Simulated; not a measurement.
A starting guess for SiC₁₂:

```xyz
13
Lattice="4.2608 0.0000 0.0000 -2.1304 3.6900 0.0000 0.0000 0.0000 8.4000" Properties=species:S:1:pos:R:3 pbc="T T T"
C      1.4203     0.0000     6.7000
C      2.8406     0.0000     6.7000
C     -0.7101     1.2300     6.7000
C     -1.4203     2.4600     6.7000
C      0.7101     1.2300     6.7000
C      1.4203     2.4600     6.7000
C      1.4203     0.0000     1.7000
C      2.8406     0.0000     1.7000
C     -0.7101     1.2300     1.7000
C     -1.4203     2.4600     1.7000
C      0.7101     1.2300     1.7000
C      1.4203     2.4600     1.7000
Si     0.0000     0.0000     4.2000
```

### Question
What pressure and largest force component does PBE+D3(BJ) in a plane-wave PAW code find here?

### Answer
2.8 GPa and 0.11 eV/Å.

### Question
Cell and atoms are relaxed under the start's symmetry. What changes?

### Answer
The volume grows by 5.6 % and the energy changes by -8 meV/atom; space group P6/mmm. Structure at the end of this first relaxation, on a coarse k-mesh:
```xyz
13
Lattice="4.2678 0.0000 0.0000 -2.1339 3.6961 0.0000 0.0000 0.0000 8.8385" Properties=species:S:1:pos:R:3 pbc="T T T"
C      1.4235     0.0000     7.1316
C      2.8443     0.0000     7.1316
C     -0.7118     1.2328     7.1316
C     -1.4222     2.4633     7.1316
C      0.7118     1.2328     7.1316
C      1.4222     2.4633     7.1316
C      1.4235     0.0000     1.7068
C      2.8443     0.0000     1.7068
C     -0.7118     1.2328     1.7068
C     -1.4222     2.4633     1.7068
C      0.7118     1.2328     1.7068
C      1.4222     2.4633     1.7068
Si     0.0000     0.0000     4.4192
```

The start of the workflow was typed in or built on a structure type; neither database checked (COD, Materials Project) lists it. Its standing as an ambient phase is unchecked. Symmetry was held in the PBE+D3(BJ) relaxation; whether a distortion lowers the energy is not shown. No starting magnetic moments were set, though the weakly bound Si atoms could carry one, so a spin-polarised state may lie lower. Its formation energy is positive at this level, so the cell may be metastable or incomplete.

Potentials: the earlier of the program's two PAW sets.
